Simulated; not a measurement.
How much do the gradients of MgMnCd6O8 depend on the method?

Cell: a computed structure from the Materials Project (it need not be an observed phase), atoms as given.

```cif
data_MgMnCd6O8
_symmetry_space_group_name_H-M 'Fm-3m'
_symmetry_Int_Tables_number 225
_cell_length_a 9.4215
_cell_length_b 9.4215
_cell_length_c 9.4215
_cell_angle_alpha 90.000
_cell_angle_beta 90.000
_cell_angle_gamma 90.000
loop_
_atom_site_label
_atom_site_type_symbol
_atom_site_symmetry_multiplicity
_atom_site_Wyckoff_symbol
_atom_site_fract_x
_atom_site_fract_y
_atom_site_fract_z
Mg Mg 4 b 0.5000 0.5000 0.5000
Mn Mn 4 a 0.0000 0.0000 0.0000
Cd Cd 24 d 0.0000 0.2500 0.2500
O9 O 24 e 0.2550 0.5000 0.5000
O10 O 8 c 0.2500 0.2500 0.2500
```

One atom of each set is listed; the run and its k-mesh use a cell of 16 atoms with edges of 6.66, 6.66, 6.66 Å.

First run. Computed with an electronic-structure code: DFT, PBE, plane waves and PAW, scalar-relativistic, collinear spin, 420 eV cutoff, Γ-centred 6×6×6 k-points, Fermi–Dirac smearing 0.05 eV. Start moments as typed (μB): 5 on each Mn, none on the rest.

```
site  V_zz (10²¹ V/m²)     η  m (μB)
  Cd             -0.72  0.68    0.00
  O9             -1.24  0.00    0.03
```

Second run. The same atoms and settings, except that the functional is r2SCAN and the cutoff is 500 eV.

**Question.** What does the second run give?

**Answer.** 

| site | V_zz | η | change of V_zz | m (μB) |
| --- | --- | --- | --- | --- |
| Cd | -0.82 | 0.74 | -0.10 | 0.00 |
| O9 | -1.07 | 0.00 | +0.17 | 0.03 |

The largest change of V_zz is on O9, from -1.24 to -1.07. Sites without a gradient aren't listed. The first run finds no gap above 0.1 eV, the second does.

Without spin–orbit coupling (the program notes it for Cd) the gradients can shift by some per cent, and by up to a factor of two, as the program warns. All moments are parallel here, as the start or the cell imposes; many such compounds order antiparallel, where fields and spin densities carried over to other atoms largely cancel. The magnetic order is the one that the run reached from its start moments, not necessarily the measured one.
For the first run: With no gap above 0.1 eV, as in a metal, the gradients can converge slowly in k. Semilocal functionals can leave a metal where correlation in the d or f shell opens a gap in the real compound, and that would change the values at and beside Mn.
For the second run: At this cell the r2SCAN pressure is -7 GPa, so with r2SCAN the cell would shrink if it were relaxed. The entry's cell may itself be off. The program didn't check the stability of this electronic state in full, so a lower one may lie near. With a gap of 0.19 eV under a smearing of 0.05 eV the band edges are partly filled, so small gradients can hang on the smearing and the k-mesh.

Of two timed runs behind this (inputs of 16 atoms), the shorter needed 1.8 min of wall time and the longer 3.8 min, on one thread of Arm Neoverse V2. Launch command: `dft run input.yaml --threads 1 --pin off --max-ram 3072MiB --backend cpu --events-out ev --progress --plain --runs-dir out`. The hosts were shared with other jobs. The program was a development build.
